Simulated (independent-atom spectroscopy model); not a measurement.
X-ray reflectivity of Ru / SiO₂

Calculated: specular X-ray reflectivity by Parratt recursion with Névot-Croce roughness and Henke factors; no beam divergence or background; θ is the grazing angle of incidence, not 2θ. Photon energy 8047.8 eV; layers from the top.

| layer | density (g/cm³) | thickness (nm) | roughness of its top (nm) |
| --- | --- | --- | --- |
| Ru | 11.59 | 40.9 | 0.37 |
| SiO₂ | 2.2 | substrate | 0.79 |

```
θ (°)  log₁₀ R
 0.07    -0.01
 0.09    -0.01
 0.11    -0.02
 0.13    -0.02
 0.15    -0.02
 0.17    -0.03
 0.19    -0.03
 0.21    -0.03
 0.23    -0.04
 0.25    -0.04
 0.27    -0.05
 0.29    -0.05
 0.31    -0.06
 0.33    -0.07
 0.35    -0.08
 0.37    -0.09
 0.39    -0.10
 0.41    -0.12
 0.43    -0.16
 0.45    -0.24
 0.47    -0.43
 0.49    -0.61
 0.51    -0.89
 0.53    -0.86
 0.55    -1.10
 0.57    -1.32
 0.59    -1.15
 0.61    -1.31
 0.63    -1.72
 0.65    -1.53
 0.67    -1.43
 0.69    -1.68
 0.71    -2.08
 0.73    -1.82
 0.75    -1.68
 0.77    -1.87
 0.79    -2.31
 0.81    -2.19
 0.83    -1.94
 0.85    -1.99
 0.87    -2.35
 0.89    -2.60
 0.91    -2.28
 0.93    -2.15
 0.95    -2.32
 0.97    -2.72
 0.99    -2.73
 1.01    -2.44
 1.03    -2.39
 1.05    -2.60
 1.07    -2.98
 1.09    -2.88
 1.11    -2.62
 1.13    -2.61
 1.15    -2.84
 1.17    -3.17
 1.19    -3.04
 1.21    -2.82
 1.23    -2.81
 1.25    -3.03
```

The reflectivity stays below one half from 0.47° on. Away from its ends the grid shows 9 minima deeper than 0.02 in log₁₀ R, and log₁₀ R is -3.0 at 1.25°.
